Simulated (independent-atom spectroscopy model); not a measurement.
Angle-resolved photoemission from 2.7 nm Al₂O₃ on GaAs

Simulated: angle-resolved photoelectron peak ratio of a uniform film on a substrate, with effective attenuation lengths from TPP-2M inelastic mean free paths (nominal band gaps) corrected for elastic scattering by the single-scattering albedo, Dirac-Hartree-Slater cross sections, magic-angle geometry in the dipole approximation. Angles are from the surface normal. Film Al₂O₃ (3.49 g/cm³) on GaAs (5.32 g/cm³), photon energy 1486.7 eV, peaks O 1s (film) and Ga 2p3/2 (substrate).

Attenuation lengths: 2.16 nm for the film peak in the film, 0.978 nm for the substrate peak in the film and 0.826 nm in the substrate.

The ratio is R = R∞·[1 − exp(−d/(L_f cos θ))]/exp(−d/(L_s cos θ)), with L_f and L_s the first two lengths and R∞ = 0.9974 the ratio of the bulk signals, which holds the third.

```
emission angle (°)  film/substrate ratio
                 0                  11.3
                10                  11.8
                20                  13.9
                30                  18.5
                40                  29.5
                45                  41.1
                50                  62.7
                55                   109
```
